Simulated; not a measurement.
A generated cell, not matched to a known phase here, of YTiO3: P4mm (No. 99), tP5; a = b = 3.882 Å, c = 3.924 Å, α = β = γ = 90.00°; Ti 1b (0.500, 0.500, 0.415); Y 1a (0.000, 0.000, 0.037); O 1b (0.500, 0.500, 0.903); O 2c (0.000, 0.500, 0.375). Calculation: PBEsol (plane waves to 420 eV, PAW, scalar-relativistic). Element references, the lowest calculated here: Y (R-3m, not the ambient form), Ti (P6₃/mmc), O (C2/m, ferromagnetic, forced by one molecule a cell; α-O2 is antiferromagnetic); gases are represented by their molecular solids.

Task: Give the formation energy of this P4mm form of YTiO3 from the elements at the level PBEsol.

Result: -3.11 eV/atom.

A lower structure of this composition may exist.

Static energies, no anion corrections, no zero-point energy. Values are rounded to 0.01 eV/atom. Not shown to be the ambient phase of their composition (a lower form may be missing, and a cell relaxed within its start's symmetry can be a saddle point): YTiO3 (P4mm). The compounds carry no spin polarisation. The relaxed primitive cell holds an odd number of electrons. A magnetic state may lie lower. The d or f electrons are treated with no Hubbard U.
